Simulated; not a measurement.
According to PBEsol (plane waves, PAW), InAs in the rock salt structure (Fm-3m) relaxes to a = 5.652 Å. As has 6 nearest neighbours from 2.83 Å (octahedral); In has 6 nearest neighbours from 2.83 Å (octahedral). Its formation energy from the elements is -60 meV/atom, with no fitted shifts.

Electronic character: metallic (no gap).

An equation-of-state fit gives a bulk modulus of 71.7 GPa. The relaxed-ion elastic constants in GPa are C11 = 149, C12 = 32.7, C44 = 18.0. The elastic constants imply a Debye temperature near 242 K. The highest mode at Γ lies at 15.1 meV.

The cell is a constructed one: a structure type filled with these elements; the Crystallography Open Database copy checked does not list it. It is not the phase usual at ambient conditions (space group No. 216). Symmetry was held in the PBEsol relaxation; of distortions, only those at the zone centre were tested. As this level gives no gap, shear constants depend on the k-mesh and smearing (Fermi–Dirac, 0.1 eV here). The references are the lowest solids computed at this level, not always the standard phases. Scalar-relativistic: spin–orbit coupling is off unless named, which matters more the heavier the elements.

Potentials: the later of the program's two PAW sets.
